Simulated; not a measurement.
# SrMg: levels along high-symmetry lines

```xyz
2
Lattice="3.9000 0.0000 0.0000 0.0000 3.9000 0.0000 0.0000 0.0000 3.9000" Properties=species:S:1:pos:R:3 pbc="T T T"
Sr    1.9500    1.9500    1.9500
Mg    0.0000    0.0000    0.0000
```

Atoms are numbered in the order listed.

The geometry is COD entry 9008822, unchecked; take it as a test cell.

Level of theory: DFT, r2SCAN, all-electron LAPW, scalar-relativistic.

Settings: a Γ-centred 11×11×11 k mesh, Fermi–Dirac smearing of 0.08 eV, basis error target 0.25 meV/atom, no spin polarisation.

Points in fractions of the reciprocal vectors of this cell: Γ (0, 0, 0), X (0, 0.5, 0), M (0.5, 0.5, 0), R (0.5, 0.5, 0.5). The path joins them by straight lines in the order Γ–X–M–Γ–R–X–R–M; legs that retrace an earlier one aren't tabulated. Energies are in eV from the Fermi level.

Q: Metal or insulator at this level of theory?

A: No gap opens: metallic or semimetallic.

Q: Tabulate bands 11 to 17, counted from the lowest band of the run, along the path.

A: 
```json
{"k (1/Å)": "0.00", "point": "Γ", "band 11": "-18.15", "band 12": "-18.15", "band 13": "-18.15", "band 14": "-5.50", "band 15": "0.87", "band 16": "0.87", "band 17": "4.72"}
{"k (1/Å)": "0.16", "point": "", "band 11": "-18.18", "band 12": "-18.15", "band 13": "-18.15", "band 14": "-5.36", "band 15": "0.75", "band 16": "0.95", "band 17": "4.28"}
{"k (1/Å)": "0.32", "point": "", "band 11": "-18.26", "band 12": "-18.14", "band 13": "-18.14", "band 14": "-4.98", "band 15": "0.28", "band 16": "1.18", "band 17": "3.65"}
{"k (1/Å)": "0.48", "point": "", "band 11": "-18.35", "band 12": "-18.13", "band 13": "-18.13", "band 14": "-4.37", "band 15": "-0.58", "band 16": "1.52", "band 17": "3.13"}
{"k (1/Å)": "0.64", "point": "", "band 11": "-18.43", "band 12": "-18.12", "band 13": "-18.12", "band 14": "-3.59", "band 15": "-1.61", "band 16": "1.88", "band 17": "2.80"}
{"k (1/Å)": "0.81", "point": "X", "band 11": "-18.46", "band 12": "-18.12", "band 13": "-18.12", "band 14": "-2.78", "band 15": "-2.50", "band 16": "2.06", "band 17": "2.68"}
{"k (1/Å)": "0.97", "point": "", "band 11": "-18.45", "band 12": "-18.15", "band 13": "-18.12", "band 14": "-2.76", "band 15": "-2.35", "band 16": "2.11", "band 17": "2.23"}
{"k (1/Å)": "1.13", "point": "", "band 11": "-18.44", "band 12": "-18.22", "band 13": "-18.11", "band 14": "-2.68", "band 15": "-1.94", "band 16": "1.44", "band 17": "2.16"}
{"k (1/Å)": "1.29", "point": "", "band 11": "-18.42", "band 12": "-18.31", "band 13": "-18.10", "band 14": "-2.58", "band 15": "-1.30", "band 16": "0.74", "band 17": "1.94"}
{"k (1/Å)": "1.45", "point": "", "band 11": "-18.41", "band 12": "-18.38", "band 13": "-18.10", "band 14": "-2.49", "band 15": "-0.52", "band 16": "0.29", "band 17": "1.32"}
{"k (1/Å)": "1.61", "point": "M", "band 11": "-18.40", "band 12": "-18.40", "band 13": "-18.09", "band 14": "-2.46", "band 15": "0.13", "band 16": "0.13", "band 17": "0.69"}
{"k (1/Å)": "1.84", "point": "", "band 11": "-18.39", "band 12": "-18.38", "band 13": "-18.10", "band 14": "-2.62", "band 15": "-0.55", "band 16": "0.18", "band 17": "1.68"}
{"k (1/Å)": "2.07", "point": "", "band 11": "-18.33", "band 12": "-18.32", "band 13": "-18.11", "band 14": "-3.47", "band 15": "-0.27", "band 16": "0.33", "band 17": "2.51"}
{"k (1/Å)": "2.29", "point": "", "band 11": "-18.25", "band 12": "-18.24", "band 13": "-18.13", "band 14": "-4.50", "band 15": "0.54", "band 16": "0.59", "band 17": "2.79"}
{"k (1/Å)": "2.52", "point": "", "band 11": "-18.18", "band 12": "-18.17", "band 13": "-18.14", "band 14": "-5.23", "band 15": "0.77", "band 16": "0.91", "band 17": "3.69"}
{"k (1/Å)": "2.75", "point": "Γ", "band 11": "-18.15", "band 12": "-18.15", "band 13": "-18.15", "band 14": "-5.50", "band 15": "0.87", "band 16": "0.87", "band 17": "4.72"}
{"k (1/Å)": "3.03", "point": "", "band 11": "-18.18", "band 12": "-18.17", "band 13": "-18.17", "band 14": "-5.11", "band 15": "0.83", "band 16": "0.83", "band 17": "3.27"}
{"k (1/Å)": "3.31", "point": "", "band 11": "-18.25", "band 12": "-18.23", "band 13": "-18.23", "band 14": "-4.06", "band 15": "0.64", "band 16": "0.64", "band 17": "1.97"}
{"k (1/Å)": "3.59", "point": "", "band 11": "-18.31", "band 12": "-18.29", "band 13": "-18.29", "band 14": "-2.74", "band 15": "0.06", "band 16": "0.06", "band 17": "1.77"}
{"k (1/Å)": "3.87", "point": "", "band 11": "-18.35", "band 12": "-18.34", "band 13": "-18.34", "band 14": "-1.58", "band 15": "-0.60", "band 16": "-0.60", "band 17": "2.47"}
{"k (1/Å)": "4.15", "point": "R", "band 11": "-18.36", "band 12": "-18.36", "band 13": "-18.36", "band 14": "-0.86", "band 15": "-0.86", "band 16": "-0.86", "band 17": "1.51"}
{"k (1/Å)": "4.37", "point": "", "band 11": "-18.37", "band 12": "-18.34", "band 13": "-18.34", "band 14": "-1.36", "band 15": "-0.72", "band 16": "-0.67", "band 17": "2.35"}
{"k (1/Å)": "4.60", "point": "", "band 11": "-18.39", "band 12": "-18.29", "band 13": "-18.28", "band 14": "-2.05", "band 15": "-0.74", "band 16": "-0.12", "band 17": "2.68"}
{"k (1/Å)": "4.83", "point": "", "band 11": "-18.42", "band 12": "-18.21", "band 13": "-18.20", "band 14": "-2.51", "band 15": "-1.46", "band 16": "0.77", "band 17": "2.53"}
{"k (1/Å)": "5.06", "point": "", "band 11": "-18.45", "band 12": "-18.15", "band 13": "-18.14", "band 14": "-2.72", "band 15": "-2.21", "band 16": "1.91", "band 17": "2.17"}
{"k (1/Å)": "5.28", "point": "X", "band 11": "-18.46", "band 12": "-18.12", "band 13": "-18.12", "band 14": "-2.78", "band 15": "-2.50", "band 16": "2.06", "band 17": "2.68"}
{"k (1/Å)": "6.42", "point": "R", "band 11": "-18.36", "band 12": "-18.36", "band 13": "-18.36", "band 14": "-0.86", "band 15": "-0.86", "band 16": "-0.86", "band 17": "1.51"}
{"k (1/Å)": "6.59", "point": "", "band 11": "-18.36", "band 12": "-18.36", "band 13": "-18.34", "band 14": "-1.14", "band 15": "-0.78", "band 16": "-0.78", "band 17": "1.98"}
{"k (1/Å)": "6.75", "point": "", "band 11": "-18.38", "band 12": "-18.38", "band 13": "-18.27", "band 14": "-1.65", "band 15": "-0.55", "band 16": "-0.55", "band 17": "2.49"}
{"k (1/Å)": "6.91", "point": "", "band 11": "-18.39", "band 12": "-18.39", "band 13": "-18.19", "band 14": "-2.09", "band 15": "-0.25", "band 16": "-0.25", "band 17": "1.54"}
{"k (1/Å)": "7.07", "point": "", "band 11": "-18.40", "band 12": "-18.40", "band 13": "-18.12", "band 14": "-2.36", "band 15": "0.02", "band 16": "0.02", "band 17": "0.91"}
{"k (1/Å)": "7.23", "point": "M", "band 11": "-18.40", "band 12": "-18.40", "band 13": "-18.09", "band 14": "-2.46", "band 15": "0.13", "band 16": "0.13", "band 17": "0.69"}
```

Cost: the run behind this (2 atoms in its input) took 7.8 s on one thread (processor not recorded). The program was a development build.
